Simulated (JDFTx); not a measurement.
ZrH2(110) slab cut from bulk ZrH2 (space group I4/mmm, indices of the conventional cell, lattice of the Materials Project entry mp-24286, not re-optimised): 10 atoms in 7 planes, a 1x1 cell of 11.01 Å² (|a| = 3.331, |b| = 3.331 Å), 7.4 Å between the outermost planes, Zr outermost, slab composition Zr4H6, cell height 23.5 Å, 6×6×1 k mesh, Fermi smearing 0.01 Ha, no spin polarisation. Whether this polymorph is the ambient one wasn't checked. Neither spin polarisation nor a larger cell was tried.

Profiles through the double layer of this slab, charged, in SCCS (g09 parameters), water, 2 M NaF; PBE, GBRV ultrasoft potentials, plane waves to 20/100 Ha, JDFTx (a modified build). z is the height above the outermost atoms, φ the plane-averaged electrostatic potential energy of an electron (zero in the bulk liquid), ρ_b the bound charge of solvent and ions, s the cavity shape function (0 in the solid, 1 in the liquid).

```json
[
 {"z (Å)": "1.00", "n (e/Å³)": "0.1124", "s": "0.00", "φ (eV)": "-2.825", "ρ_b (10⁻³ e/Å³)": "0.00"},
 {"z (Å)": "1.47", "n (e/Å³)": "0.0413", "s": "0.00", "φ (eV)": "-1.627", "ρ_b (10⁻³ e/Å³)": "0.00"},
 {"z (Å)": "1.94", "n (e/Å³)": "0.0194", "s": "0.00", "φ (eV)": "-0.454", "ρ_b (10⁻³ e/Å³)": "-0.02"},
 {"z (Å)": "2.41", "n (e/Å³)": "0.0086", "s": "0.00", "φ (eV)": "-0.029", "ρ_b (10⁻³ e/Å³)": "-0.25"},
 {"z (Å)": "2.88", "n (e/Å³)": "0.0036", "s": "0.03", "φ (eV)": "0.020", "ρ_b (10⁻³ e/Å³)": "2.31"},
 {"z (Å)": "3.35", "n (e/Å³)": "0.0014", "s": "0.58", "φ (eV)": "0.011", "ρ_b (10⁻³ e/Å³)": "1.74"},
 {"z (Å)": "3.82", "n (e/Å³)": "0.0006", "s": "1.00", "φ (eV)": "0.009", "ρ_b (10⁻³ e/Å³)": "0.63"},
 {"z (Å)": "4.29", "n (e/Å³)": "0.0002", "s": "1.00", "φ (eV)": "0.007", "ρ_b (10⁻³ e/Å³)": "0.25"},
 {"z (Å)": "4.76", "n (e/Å³)": "0.0001", "s": "1.00", "φ (eV)": "0.006", "ρ_b (10⁻³ e/Å³)": "0.10"},
 {"z (Å)": "5.23", "n (e/Å³)": "0.0000", "s": "1.00", "φ (eV)": "0.005", "ρ_b (10⁻³ e/Å³)": "0.04"},
 {"z (Å)": "5.70", "n (e/Å³)": "0.0000", "s": "1.00", "φ (eV)": "0.004", "ρ_b (10⁻³ e/Å³)": "0.02"},
 {"z (Å)": "6.17", "n (e/Å³)": "0.0000", "s": "1.00", "φ (eV)": "0.003", "ρ_b (10⁻³ e/Å³)": "0.01"},
 {"z (Å)": "6.64", "n (e/Å³)": "0.0000", "s": "1.00", "φ (eV)": "0.002", "ρ_b (10⁻³ e/Å³)": "0.00"},
 {"z (Å)": "7.11", "n (e/Å³)": "0.0000", "s": "1.00", "φ (eV)": "0.002", "ρ_b (10⁻³ e/Å³)": "0.00"},
 {"z (Å)": "7.58", "n (e/Å³)": "0.0000", "s": "1.00", "φ (eV)": "0.002", "ρ_b (10⁻³ e/Å³)": "0.00"}
]
```

**Question.** Is the electrode positively or negatively charged, and roughly by how much?

**Answer.** Negatively: σ = -3.6 μC/cm² per face. The liquid's bound charge is of the opposite sign overall, and far from the surface φ decays with the screening length (2.1 Å).
